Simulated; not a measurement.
KF:
```
KF
1.0
    0.00000     2.68454     2.68454
    2.68454     0.00000     2.68454
    2.68454     2.68454     0.00000
K F
1 1
Cartesian
  0.00000   0.00000   0.00000
  2.68454   2.68454   2.68454
```

Relaxed with HSE06. Special points in fractions of this cell's reciprocal vectors: Γ (0.000, 0.000, 0.000); X (0.500, 0.000, 0.500); U (0.625, 0.250, 0.625); K (0.375, 0.375, 0.750); L (0.500, 0.500, 0.500); W (0.500, 0.250, 0.750).

**Question.** List the band energies nearest the valence-band maximum at these points for HSE06 in a plane-wave PAW code.

**Answer.** In eV from the valence-band maximum; about four levels below and three above (degenerate sets whole), none deeper than 8.9 eV; points with the same levels are listed once.

```json
[
 {"k": "Γ", "below": "0.00 0.00 0.00", "above": "8.10 12.98 12.98 12.98"},
 {"k": "X", "below": "-0.20 -0.05 -0.05", "above": "10.31 12.55 13.80"},
 {"k": "U", "below": "-0.33 -0.19 -0.18", "above": "11.06 12.82 13.37"},
 {"k": "L", "below": "-0.76 -0.34 -0.34", "above": "11.15 12.56 14.47 14.47"},
 {"k": "W", "below": "-0.40 -0.15 -0.15", "above": "11.85 11.85 13.53"}
]
```

Space group Fm-3m (rock salt). The HSE06 relaxation kept the symmetry of its start. The hybrid was solved on a coarse mesh, the path and, where they were found, the r²SCAN edge points; its band edges are the extreme levels among these.

Potentials: the later of the program's two PAW sets.
